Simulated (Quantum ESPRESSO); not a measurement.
Space group P6₃mc (No. 186); a = b = 4.583 Å, c = 7.514 Å, α = β = 90.00°, γ = 120.00°

```csv
atom,site,symmetry,x,y,z
Cd,2b,3m.,0.3333,0.6667,0.0003
Te,2b,3m.,0.3333,0.6667,0.3747
```

Cell and atoms were relaxed with PBEsol from Materials Project entry mp-12779, within its symmetry.

Problem. What does PBE (stringent potentials; pw.x of Quantum ESPRESSO, ONCV potentials, scalar-relativistic) give for the electronic structure near the Fermi level?

Solution. The PBE gap is direct, 0.80 eV at Γ. Spin-orbit coupling is left out, which matters for elements this heavy: edges can move by tenths of an eV.

This is not the ordinary phase of the substance; no match was found in the copy of COD used, and its stability was not checked.
